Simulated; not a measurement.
TiPbO$_{3}$ (cubic perovskite), relaxed with HSE06 (plane waves, PAW): a = b = c = 3.9228 Å, α = β = γ = 90.00°.

```
Property              Value
--------------------  -----
gap (eV)               2.72
B₀ by P(V) fit (GPa)    198
```

Question: The same phase is relaxed and computed with PBE in the same code. What are the cell and these values now?

Answer: a = b = c = 3.9666 Å, α = β = γ = 90.00°.

- gap (eV): 1.66
- B₀ by P(V) fit (GPa): 173

Not the usual ambient phase: TiPbO3, cubic perovskite. All cells were relaxed under the symmetry of their starts (and spin orders); stability against distortions was not tested throughout. Named crystals with no word on spin ran without spin polarisation. Scalar-relativistic: spin–orbit coupling is off unless named, which matters more the heavier the elements.

Potentials: the earlier of the program's two PAW sets. The files were generated under PBE; for other functionals the program regenerates the frozen cores, and for LDA and PBEsol the local potential too.

The program is a plane-wave DFT code.
